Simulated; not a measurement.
Monolayer W$_{2}$CF$_{2}$ (M2XT2 MXene (hcp sites)-type, P-3m1 in the vacuum cell, 5 atoms) under equal strain ε along x and y, atoms relaxed, DFT-PBE with PAW potentials. Strained cells keep size and symmetry, so buckling is not allowed; words on stability below refer to the unstrained layer.

```json
[
 {"ε (%)": "-4", "tension xx (N/m)": "-14.35"},
 {"ε (%)": "-2", "tension xx (N/m)": "-6.18"},
 {"ε (%)": "0", "tension xx (N/m)": "0.00"},
 {"ε (%)": "2", "tension xx (N/m)": "?"},
 {"ε (%)": "4", "tension xx (N/m)": "10.55"}
]
```

**Question.** Fit the shown tensions and predict the withheld one.

**Answer.** A parabola gives σ = 0.23 + 309.4ε + (-1306)ε² N/m, whose slope estimates C11 + C12. At ε = 0.02 that is 5.90 N/m. The run itself gave 5.80 N/m.

The layer was typed in or built on a layer type; whether it exists free-standing was not checked. Symmetry was held in the PBE relaxation. At this level the unstrained layer is dynamically unstable (imaginary phonons at Γ). No spin polarisation was allowed. No Hubbard U is applied. Spin–orbit coupling is left out wherever it is not named.

Potentials: the later of the program's two PAW sets.
